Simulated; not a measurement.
# Field gradients at the nuclei in Bi4Te3

The cell is a structure deposited in the COD, atoms as given.

```cif
data_Bi4Te3
_symmetry_space_group_name_H-M 'R-3m:H'
_symmetry_Int_Tables_number 166
_cell_length_a 4.4510
_cell_length_b 4.4510
_cell_length_c 41.8880
_cell_angle_alpha 90.000
_cell_angle_beta 90.000
_cell_angle_gamma 120.000
loop_
_atom_site_label
_atom_site_type_symbol
_atom_site_symmetry_multiplicity
_atom_site_Wyckoff_symbol
_atom_site_fract_x
_atom_site_fract_y
_atom_site_fract_z
Bi1 Bi 6 c 0.0000 0.0000 0.7172
Bi3 Bi 6 c 0.0000 0.0000 0.1460
Te5 Te 3 a 0.0000 0.0000 0.0000
Te6 Te 6 c 0.0000 0.0000 0.4260
```

One atom of each set is listed; the run and its k-mesh use a cell of 7 atoms with edges of 14.20, 14.20, 14.20 Å.

All values are calculated (DFT, PBE, plane waves and PAW, scalar-relativistic, 420 eV cutoff, Γ-centred 11×11×11 k-points, Fermi–Dirac smearing 0.02 eV), not measured.

Conventions: |V_zz| ≥ |V_yy| ≥ |V_xx|, η = (V_xx − V_yy)/V_zz, C_Q = eQV_zz/h.

²⁰⁹Bi: I = 9/2, Q = -516.0 mb. Quadrupole moments are those of Pyykkö's year-2017 table.

Question: What field gradients does the calculation give at each kind of site?

Answer: 

```csv
site,atoms,first shell,V_zz (10²¹ V/m²),η,C_Q (MHz)
Bi1,2,6 Te at 3.12–3.33 Å,3.56,0.00,-44.4
Bi3,2,"3 Bi at 3.10 Å, 3 Te at 3.40 Å",6.22,0.00,-77.6
Te5,1,6 Bi at 3.33 Å,12.42,0.00,–
Te6,2,6 Bi at 3.12–3.40 Å,1.36,0.00,–
```

An axis of threefold or higher order runs through Bi1, Bi3, Te5 and Te6, so V_zz lies along it and η is zero.

Te has no stable isotope with a ground-state quadrupole moment in the table, so no C_Q is given.

The largest force is 0.4 eV/Å, so the atoms aren't at the calculated equilibrium and relaxing them would move these values. With no gap above 0.1 eV, as in a metal, the gradients can converge slowly in k. Spin–orbit coupling is left out, which by the program's warning shifts gradients at and beside heavy atoms such as Bi by some per cent, and by up to a factor of two.

Hardware: 1 thread of Intel Xeon Platinum 8259CL CPU @ 2.50GHz (Skylake/Cascade Lake) (x86_64; 16 cores open to the job, memory cap 3.0 GiB, no GPU), a shared host with a load of 0.4 a core. Wall time 2.7 min, CPU time 2.7 min, peak memory 1.6 GiB.
